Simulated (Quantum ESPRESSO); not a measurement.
```yaml
crystal:
  lattice:
    - [5.04021, 0.00000, 0.00000]
    - [0.00000, 5.04021, 0.00000]
    - [0.00000, 0.00000, 6.41380]
  atoms:
    - { symbol: Rb, position: [0.50000, 0.00000, 0.50000] }
    - { symbol: Rb, position: [0.00000, 0.50000, 0.50000] }
    - { symbol: Al, position: [0.50000, 0.50000, 0.00000] }
    - { symbol: Al, position: [0.00000, 0.00000, 0.00000] }
    - { symbol: F, position: [0.50000, 0.50000, 0.27913] }
    - { symbol: F, position: [0.50000, 0.50000, 0.72087] }
    - { symbol: F, position: [0.00000, 0.00000, 0.72087] }
    - { symbol: F, position: [0.00000, 0.00000, 0.27913] }
    - { symbol: F, position: [0.19248, 0.69248, 0.00000] }
    - { symbol: F, position: [0.80752, 0.30752, 0.00000] }
    - { symbol: F, position: [0.30752, 0.19248, 0.00000] }
    - { symbol: F, position: [0.69248, 0.80752, 0.00000] }
```
The cell was made here from a computed Materials Project entry: strained by +2 % along the unique axis and by -1 % across it, atoms relaxed (PBE without dispersion, pw.x of a modified build of Quantum ESPRESSO, symmetry kept). The parent is RbAlF4 in P4/mbm; whether this form has been observed was not checked. Stability against distortions was not tested.

A lattice sum over point charges, one formal value an element (Rb +1, Al +3, F -1), with no Sternheimer factor, costs far less than a self-consistent run. Taken along the main axis of each site's self-consistent tensor, it gives:

| site | V along that axis, point charges (a.u.) |
|---|---|
| Rb (atoms 1, 2) | 0.004 |
| Al (atoms 3, 4) | -0.016 |
| F1 (atoms 5, 6, 7, 8) | 0.123 |
| F2 (atoms 9, 10, 11, 12) | 0.225 |

**Question.** How do the values of a PBE PAW density (pw.x of Quantum ESPRESSO, JTH datasets) with the all-electron reconstruction of Petrilli and co-workers compare?

**Answer.** 
```csv
site,"Vzz, PAW (a.u.)",PAW over point charges
Rb,-0.022,-5.1
Al,-0.212,14
F1,0.664,5.4
F2,1.176,5.2
```
Along that axis the sign differs on Rb.  Cores are frozen. Against all-electron runs on small test molecules, this scheme's |Vzz| missed by −7 % on Al, −6 to +4 % (−29 % in KF) on F. Rb had no test against all-electron runs.
